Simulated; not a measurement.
Contact silicides: how much Si do they eat?

Candidates compared on computed values. A metal film that reacts with Si consumes substrate; on a shallow junction the depth consumed per thickness of contact matters as much as the driving force.

The reference row is NiSi. 10 nm of metal is deposited and fully reacted. All products have no gap at this level.

### Data

Computed with a plane-wave PAW program. volume per atom: r²SCAN, relaxed cell; metal volume, Si volume: r²SCAN, the element in its room-temperature structure; ΔH_f: r²SCAN, 0 K, against the elements in the same set-up, no fitted corrections.

Model: Si consumed = metal thickness × y × V(Si)/V(metal); product = metal thickness × (1 + y) × V/V(metal); ratio = consumed/product; volume change = product/(metal + consumed) − 1.

| crystal | Si atoms per metal atom | V (Å³/atom) | V of the metal (Å³/atom) | V of Si (Å³/atom) | ΔH_f (eV/atom) | Si consumed (nm) | product thickness (nm) | consumed per nm of product | volume change (%) |
|---|---|---|---|---|---|---|---|---|---|
| CoSi2 (Fm-3m) | 2.000 | 12.51 | 10.61 | 20.17 | −0.406 | 38.02 | 35.37 | 1.07 | −26 |
| NiSi (Pnma), reference | 1.000 | 11.90 | 10.52 | 20.17 | −0.477 | 19.17 | 22.62 | 0.85 | −22 |
| TiSi2 (Fddd) | 2.000 | 13.96 | 17.31 | 20.17 | −0.523 | 23.30 | 24.19 | 0.96 | −27 |
| Co2Si (Pnma) | 0.500 | 10.44 | 10.61 | 20.17 | −0.328 | 9.51 | 14.76 | 0.64 | −24 |
| MoSi2 (I4/mmm) | 2.000 | 13.36 | 15.63 | 20.17 | −0.472 | 25.81 | 25.64 | 1.01 | −28 |

Runs started from generated or typed cells of the structure named: CoSi2; NiSi; TiSi2; Co2Si; MoSi2. Over 15 meV/atom above the lowest phase of their formula at hand: TiSi2 (24 meV/atom, r²SCAN). Magnetic states: Co2Si ferromagnetic, the lowest of the collinear orders tried. Functionals of the SCAN family are commonly reported to give itinerant 3d magnets too large moments. Run without spin polarisation: CoSi2, NiSi, TiSi2, MoSi2. Spin–orbit coupling is left out unless named. ΔH_f counts from the lowest computed solid of each element: Co (double hcp, P6_3/mmc, ferromagnetic; the metal volume is that of plain hcp), Mo (Im-3m), Ni (Fm-3m, ferromagnetic), Si (Fd-3m), Ti (P6/mmm).

### Worked example

Arithmetic for Co2Si:

- Si consumed: 10 × 0.500 × 20.17/10.61 = 9.51 nm
- product thickness: 10 × (1 + 0.500) × 10.44/10.61 = 14.76 nm
- Si consumed per nm of product: 9.51/14.76 = 0.64
- volume change: 100 × (14.76/(10 + 9.51) − 1) = −24 %

### Result

By Si consumed per nm of product (lowest first): Co2Si (0.64 ± 0.020), NiSi (0.85 ± 0.027), TiSi2 (0.96 ± 0.030) ≈ MoSi2 (1.01 ± 0.032), CoSi2 (1.07 ± 0.034). The ± follows from allowances picked for this note (volume per atom 1 %, 3 % for the model), carried to first order and added in quadrature; ≈ joins neighbours closer than their two ± added in quadrature. On this figure 1 of 4 candidates do clearly better than the reference.

### Caveats

Which phase forms first is kinetic; barrier heights, resistivities and agglomeration are not treated. Phases over 50 meV/atom above the lowest one at hand were not drawn (by r²SCAN where it compared them, else by the largest value; a layered or molecular lowest phase counts only with a dispersion term); other phases could lie lower still. Rows were sampled with a lean to familiar crystals, related or not, whatever their agreement with measurement; tables with many equal figures were not kept. Limits of the draw: ΔH_f under −0.03 eV/atom; for ΔH_f, runs without a dispersion term and no Mn. For Co and Ti the lowest computed cell, from which ΔH_f counts, is not the usual hcp one. As a rule kept out of such tables: 4f compounds, cells found unstable in the tests at hand, cells close to a higher symmetry, and runs set to a pressure or over 12 % in volume from the crystal's fullest run.
